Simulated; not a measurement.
A plane-wave DFT run (scalar-relativistic PAW potentials unless the input names others): input and command.

```yaml
crystal:
  lattice:
    - [2.7251169457, 1.5733470021, 3.8095663556]
    - [-2.7251169457, 1.5733470021, 3.8095663556]
    - [0.0, -3.1466940043, 3.8095663556]
  atoms:
    - { symbol: Si, position: [0.0209267546, 0.4790732454, 0.75] }
    - { symbol: Si, position: [0.75, 0.0209267546, 0.4790732454] }
    - { symbol: Si, position: [0.4790732454, 0.75, 0.0209267546] }
    - { symbol: Si, position: [0.9790732454, 0.5209267546, 0.25] }
    - { symbol: Si, position: [0.25, 0.9790732454, 0.5209267546] }
    - { symbol: Si, position: [0.5209267546, 0.25, 0.9790732454] }
    - { symbol: O, position: [0.5, 0.5, 0.5] }
    - { symbol: O, position: [0.0, 0.0, 0.0] }
basis:
  ecutwfc: "50 eV"
kpoints:
  mp_grid: { grid: [12, 12, 12] }
hamiltonian:
  xc: pbe
scf:
  occupations: { method: fermi_dirac, width: 0.15 }
  max_iter: 100
output:
  forces: true
  eigenvalues: true
  stress: true
```

```bash
dft run input.yaml --threads 2 --pin off --max-ram 7168MiB --backend cpu --events-out ev --progress --plain --runs-dir out
```

Abridged log:
```
Basis set: ecut = 50 eV, 77 PW (Γ), exchange–correlation on 24×24×24 points (8 copies of the dense FFT grid, shifted against one another)
Bands: 26, of which v1, the nominal top of the filled ones, is band 18 counted from 1 (17 counted from 0)
Symmetry: 12 space group operations
k-points: 189 of 1728
SCF iter   1: F=—  HF=-4855.038384 eV  |F-HF|=—  |Δ(HF+E_count)|=         —  Δρ=4.54e-1  dr2=2.11e2  ethr=1.77e-3  ⟨swp⟩=1.0  Hψ=14855  notcnv=0
SCF iter   2: F=—  HF=-4773.464321 eV  |F-HF|=—  |Δ(HF+E_count)|=    8.16e1  Δρ=2.80e-1  dr2=7.54e1  ethr=1.77e-3  ⟨swp⟩=3.6  Hψ=14426  notcnv=0  defer=5
SCF iter   3: F=—  HF=-4726.556176 eV  |F-HF|=—  |Δ(HF+E_count)|=    4.69e1  Δρ=1.97e-2  dr2=2.93e-1  ethr=1.77e-3  ⟨swp⟩=4.4  Hψ=18126  notcnv=0  defer=6
SCF iter   4: F=—  HF=-4726.558185 eV  |F-HF|=—  |Δ(HF+E_count)|=   2.01e-3  Δρ=2.35e-3  dr2=5.90e-3  ethr=8.15e-4  ⟨swp⟩=2.3  Hψ=9238  notcnv=0
SCF iter   5: F=—  HF=-4726.557670 eV  |F-HF|=—  |Δ(HF+E_count)|=   5.15e-4  Δρ=5.78e-4  dr2=5.29e-4  ethr=1.64e-5  ⟨swp⟩=2.1  Hψ=7862  notcnv=0
SCF iter   6: F=—  HF=-4726.557481 eV  |F-HF|=—  |Δ(HF+E_count)|=   1.89e-4  Δρ=6.30e-5  dr2=2.72e-6  ethr=1.47e-6  ⟨swp⟩=2.3  Hψ=7793  notcnv=0
SCF iter   7: F=—  HF=-4726.638164 eV  |F-HF|=—  |Δ(HF+E_count)|=   8.07e-2  Δρ=2.24e-4  dr2=7.71e-5  ethr=2.78e-10  ⟨swp⟩=10.1  Hψ=28541  notcnv=0
SCF iter   8: F=—  HF=-4726.638162 eV  |F-HF|=—  |Δ(HF+E_count)|=   2.22e-6  Δρ=2.15e-4  dr2=7.08e-5  ethr=7.55e-9  ⟨swp⟩=1.0  Hψ=4921  notcnv=0
SCF iter   9: F=—  HF=-4726.638137 eV  |F-HF|=—  |Δ(HF+E_count)|=   2.42e-5  Δρ=1.35e-5  dr2=2.60e-7  ethr=7.55e-9  ⟨swp⟩=2.0  Hψ=8339  notcnv=0
SCF iter  10: F=-4726.638137 eV  HF=-4726.638137 eV  |F-HF|=5.24e-10  |Δ(HF+E_count)|=   8.69e-8  Δρ=1.19e-6  dr2=1.42e-9  ethr=2.78e-10  ⟨swp⟩=3.9  Hψ=13303  notcnv=0
SCF 1 converged in 10 iterations: F = -4726.638137 eV  dr2 = 1.42e-9
SCF converged after 10 iterations
Free energy (F): -4726.638137 eV
Harris-Foulkes:  -4726.638137 eV  (|F-HF|=5.24e-10)
Internal energy: -4726.439049 eV  (E = F + TS)
E sigma→0 (E₀):  -4726.538593 eV
Entropy (-TS):   -0.199088 eV (-24.886 meV/atom)
Fermi energy:    13.533332 eV
--- Forces (eV/Å), atoms counted from 1 ---
  atom   1  Si     0.02407049     0.00000000     0.00000000
  atom   2  Si    -0.01203525     0.02084566     0.00000000
  atom   3  Si    -0.01203525    -0.02084566     0.00000000
  atom   4  Si    -0.02407049     0.00000000     0.00000000
  atom   5  Si     0.01203525    -0.02084566     0.00000000
  atom   6  Si     0.01203525     0.02084566     0.00000000
  atom   7  O      0.00000000     0.00000000     0.00000000
  atom   8  O      0.00000000     0.00000000     0.00000000
--- Stress (GPa, compression-positive) ---
       11.578583       0.000000       0.000000
        0.000000      11.578583       0.000000
        0.000000       0.000000      12.417303
  P = ⅓ Tr σ = 11.8582 GPa (118.582 kbar)
```

**Question.** Find the fault.

**Answer.** The fault is a cutoff far too low (basis.ecutwfc: 420 → "50 eV", the first being the value of the sound run). Setting it back cures it. The log, from which this was withheld above, says: «Warning: basis.ecutwfc = 50 eV is below the records' recommended 420 eV, and the density's cutoff is lower with it unless basis.ecutrho_ratio is high enough to keep the records' density cutoff: compare with a run at a higher cutoff» The run converged all the same, with an energy at zero smearing 27.1 eV/atom above the reference's, pressure 11.86 GPa, largest force 0.024 eV/Å, no gap on the mesh, so convergence alone doesn't show that an input is right. A reference run on usual settings, whose relaxation ended at this geometry, converged, and the end of its own relaxation has pressure 6.00 GPa, largest force 0.000 eV/Å, no gap on the mesh (its cell was held, or driven to that pressure on purpose).

The run took 2.2 s on 2 threads of Intel(R) Xeon(R) Platinum 8259CL CPU @ 2.50GHz (Skylake/Cascade Lake) (shared host), peak memory 0.37 GiB.